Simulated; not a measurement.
Zn$_{2}$SnO$_{4}$ (spinel, Fd-3m), PBEsol in a plane-wave PAW code, all energies at zero smearing, with the estimated change up to a 700 eV cutoff added, with one set of potentials and settings (totals compare only within such a set). Cell of 14 atoms (4 Zn, 2 Sn, 8 O): -29510.241 eV.

```csv
element,reference phase,E (eV/atom)
Zn,"P6_3/mmc, 2 atoms in the cell",-3280.9105
Sn,"I4_1/amd, 2 atoms in the cell",-5949.8528
O,"C2/m, 4 atoms in the cell, spin-polarised",-558.3609
```

Formation energy per atom, worked out: (-29510.241 − 4×(-3280.9105) − 2×(-5949.8528) − 8×(-558.3609))/14 = -1.429 eV/atom (-138 kJ per mol of atoms), at 0 K, without zero-point energy or fitted corrections.

A made-up cell: these elements were put on the sites of a structure type; the Crystallography Open Database copy checked does not list it. Its standing as an ambient phase is unchecked. The PBEsol relaxation kept the symmetry of its start; of distortions, only those at the zone centre were tested. The references are the lowest solids computed at this level, not always the standard phases (solids in place of the gases). Spin–orbit coupling is left out wherever it is not named.

Potentials: the earlier of the program's two PAW sets. The files were generated under PBE; for other functionals the program regenerates the frozen cores, and for LDA and PBEsol the local potential too.
